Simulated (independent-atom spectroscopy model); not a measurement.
**X-ray reflectivity of Ru / SrTiO₃ / HfO₂ / Al₂O₃**

Model calculation of the specular X-ray reflectivity by Parratt recursion with Névot-Croce roughness and Henke factors; no beam divergence or background; θ is the grazing angle of incidence, not 2θ. Photon energy 17479.3 eV; layers from the top.

```
 layer  density (g/cm³)  thickness (nm)  roughness of its top (nm)
    Ru            10.68            23.3                        0.6
SrTiO₃             4.48            16.2                       0.48
  HfO₂             8.48            8.08                       0.65
 Al₂O₃             3.95       substrate                       0.51
```

(θ (°), log₁₀ R): (0.060, -0.01), (0.070, -0.01), (0.080, -0.01), (0.090, -0.01), (0.100, -0.01), (0.110, -0.01), (0.120, -0.01), (0.130, -0.01), (0.140, -0.02), (0.150, -0.02), (0.160, -0.02), (0.170, -0.03), (0.180, -0.04), (0.190, -0.06), (0.200, -0.14), (0.210, -0.32), (0.220, -2.28), (0.230, -0.60), (0.240, -0.62), (0.250, -1.23), (0.260, -1.82), (0.270, -1.69), (0.280, -1.66), (0.290, -1.37), (0.300, -1.36), (0.310, -1.64), (0.320, -2.10), (0.330, -2.59), (0.340, -2.59), (0.350, -1.90), (0.360, -1.65), (0.370, -1.76), (0.380, -2.31), (0.390, -3.16), (0.400, -2.54), (0.410, -2.66), (0.420, -3.20), (0.430, -2.43), (0.440, -2.10), (0.450, -2.16)

The reflectivity stays below one half from 0.21° on. Away from its ends the grid shows 5 minima deeper than 0.02 in log₁₀ R, and log₁₀ R is -2.2 at 0.45°.
